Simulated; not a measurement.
The relaxed structure here is a generated cell of TiB2: the first start was made by placing the elements on the sites of a structure type, and the end was not matched to a known phase here, so it may be hypothetical. Known forms of TiB2 include space group No. 191.

One stationary structure of TiB2. Method: r2SCAN (plane waves to 500 eV, PAW, scalar-relativistic).

```
CELL_PARAMETERS angstrom
      0.00000     2.54706     2.54706
      2.54706     0.00000     2.54706
      2.54706     2.54706     0.00000
ATOMIC_POSITIONS crystal
  Ti 0.00000 0.00000 0.00000
  B  0.25000 0.25000 0.25000
  B  0.75000 0.75000 0.75000
```

Task: Find the space group and the Wyckoff positions (tolerance 0.01 Å).

Result: Space group Fm-3m (No. 225); a = 5.094 Å, b = 5.094 Å, c = 5.094 Å, α = 90.00°, β = 90.00°, γ = 90.00°

| atom | site | symmetry | x | y | z |
|---|---|---|---|---|---|
| Ti | 4a | m-3m | 0.0000 | 0.0000 | 0.0000 |
| B | 8c | -43m | 0.2500 | 0.2500 | 0.2500 |

This is the fluorite type.

Task: Give the shortest distances between elements (the closest pairs, up to four, under 3.6 Å).

Result: B–Ti 2.21 Å; B–B 2.55 Å.

* **Volume per atom**: 11.02 Å³
* **Density**: 3.49 g/cm³
* **Band gap**: no gap (metallic)
* **Density of states at the Fermi level**: about 0.41 states/eV/atom (0.05 eV Fermi–Dirac broadening, 16×16×16 k-mesh)

No spin polarisation in the result.

The run could not lose the symmetry of its start, so the end can be a saddle point.

All atoms sit on sites fixed by symmetry, so only the cell could relax.
